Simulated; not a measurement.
## Tl$_{3}$Cu: what symmetry allows forces and stress to be

```xyz
4
Lattice="4.6523 -0.0943 0.0943 -0.0943 4.6523 -0.0943 0.0943 -0.0943 4.6523" Properties=species:S:1:pos:R:3 pbc="T T T"
Tl    0.0975    2.2602    2.4083
Tl    2.5027   -0.1919    2.3921
Tl    2.2977    2.1496    0.0975
Cu   -0.2456    0.2456   -0.2456
```

All numbers below come from DFT PBE, scalar-relativistic, plane waves, PAW.

Plane waves to 420 eV, a k mesh through Γ of 9×9×9 on the computed 4-atom cell and Gaussian smearing (0.10 eV); no spin polarisation.

This distorted cell has space group R3, with 3 operations.

Question: Without a calculation: in which directions can each atom feel a force?

Answer: A force must be left unchanged by every operation that keeps its atom in place, so it lies in the space that those operations leave fixed. Atoms that the group maps onto each other feel forces of one size.
```tsv
atom	site symmetry	operations at the site	equivalent to atom	allowed force (Cartesian)
Tl1	1	1	1	any direction
Tl2	1	1	1	any direction
Tl3	1	1	1	any direction
Cu4	3.	3	4	along (-0.58, 0.58, -0.58)
```

That leaves 4 independent force components of 12, tied by 1 condition that the forces sum to zero, so 3 remain. A relaxation in this cell that keeps the symmetry moves the atoms in these directions alone.

Question: And the stress tensor?

Answer: It must be invariant under the point group, which leaves 2 independent components: xx = yy, xx = zz, yy = zz, yz = xy. Further linear relations between components hold in this frame.

Question: Do the computed values obey this?

Answer: Yes. Forces (eV/Å):
```
Tl1 -0.024  0.010 -0.025
Tl2 -0.025  0.024 -0.010
Tl3 -0.010  0.025 -0.024
Cu4  0.059 -0.059  0.059
```

Stress (GPa, compression positive, xx yy zz yz xz xy): 2.38 2.38 2.38 0.00 0.00 0.00. The program imposes the same operations on density, forces and stress, so this confirms the analysis and is no independent test of the calculation.

Spin–orbit coupling is left out, which can shift energies with elements as heavy as these.

Cost: the PBE single point behind this (4 atoms in its input) took 73 s of wall time on one thread (processor not recorded). The command was `dft run input.yaml --threads 1 --pin off --max-ram 1331MiB --backend cpu --events-out ev --progress --plain --runs-dir out`. The program was a development build.
